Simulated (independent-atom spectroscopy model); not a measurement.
Microprobe k-ratios of CeAl₈Fe₄

Material: CeAl₈Fe₄, density 5.012 g/cm³ (from a DFT-relaxed cell). Simulated microprobe data: single-scattering Monte Carlo (8000 tracks, Dirac elastic cross sections, Joy-Luo stopping), k-ratios against notional pure-element standards, absorption on the way out, no fluorescence or Coster-Kronig feeding. H to Be give no line.

Input settings:

```yaml
task: "epma"
elements: ["Ce", "Al", "Fe"]
counts: [1, 8, 4]
density: 5.012   # g/cm^3
beam_energy: 15.0   # keV
take_off_angle: 40   # deg
```

Beam 15 keV at normal incidence, take-off angle 40°.

| line | mass share (%) | k-ratio | k / mass fraction | escaping fraction | mean depth (nm) |
| --- | --- | --- | --- | --- | --- |
| Ce Lα | 24.2 | 0.204 | 0.84 | 0.96 | 280 |
| Al Kα | 37.2 | 0.239 | 0.64 | 0.52 | 360 |
| Fe Kα | 38.6 | 0.376 | 0.97 | 0.96 | 260 |

Run: 0.71 s of CPU time on 1 thread of Intel(R) Xeon(R) Processor @ 2.60GHz (shared host), peak memory 0.87 GiB. The time includes the standards where they had not yet been cached.
